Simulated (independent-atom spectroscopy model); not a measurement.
Angle-resolved photoemission from 0.42 nm VO₂ on Si

Calculated: angle-resolved photoelectron peak ratio of a uniform film on a substrate, with effective attenuation lengths from TPP-2M inelastic mean free paths (nominal band gaps) corrected for elastic scattering by the single-scattering albedo, Dirac-Hartree-Slater cross sections, magic-angle geometry in the dipole approximation. Angles are from the surface normal. Film VO₂ (4.55 g/cm³) on Si (2.33 g/cm³), photon energy 1486.7 eV, peaks V 2p3/2 (film) and Si 2s (substrate).

Attenuation lengths: 1.71 nm for the film peak in the film, 2.24 nm for the substrate peak in the film and 2.75 nm in the substrate.

The ratio is R = R∞·[1 − exp(−d/(L_f cos θ))]/exp(−d/(L_s cos θ)), with L_f and L_s the first two lengths and R∞ = 2.665 the ratio of the bulk signals, which holds the third.

```tsv
emission angle (°)	film/substrate ratio
0	0.701
10	0.713
20	0.749
30	0.818
40	0.935
45	1.02
50	1.13
55	1.29
```
